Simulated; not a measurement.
MgTe:
Space group F-43m (No. 216); a = b = c = 6.465 Å, α = β = γ = 90.00°

```csv
atom,site,symmetry,x,y,z
Te,4c,-43m,0.2500,0.2500,0.2500
Mg,4a,-43m,0.0000,0.0000,0.0000
```
(The calculation used a cell of 2 atoms; values per cell refer to that cell.)

Relaxed with the unnamed program at the r²SCAN level (PAW). Indices refer to the conventional cell of F-43m, a = b = c = 6.4651 Å, α = β = γ = 90.00°.

Simulate the powder diffraction pattern (neutron, λ = 1.5401 Å; lines above 1 %) up to 2θ = 90°.

Simulated powder pattern, neutron, λ = 1.5401 Å (kinematic, ideal powder, no thermal factors, coherent scattering alone; the 30 strongest lines at most, above 1 %, up to 2θ = 90°):

```csv
2θ (°),d (Å),I/Imax (%),hkl
23.81,3.733,86,(111)
39.37,2.286,100,(220)
46.54,1.949,75,(311)
56.91,1.616,27,(400)
62.55,1.483,46,(331)
71.40,1.320,77,(422)
76.47,1.244,47,(511)+(333)
84.72,1.143,32,(440)
89.60,1.093,61,(531)
```

The cell was relaxed with r²SCAN under the symmetry of its start. Spin–orbit coupling is left out wherever it is not named.

Potentials: the later of the program's two PAW sets.
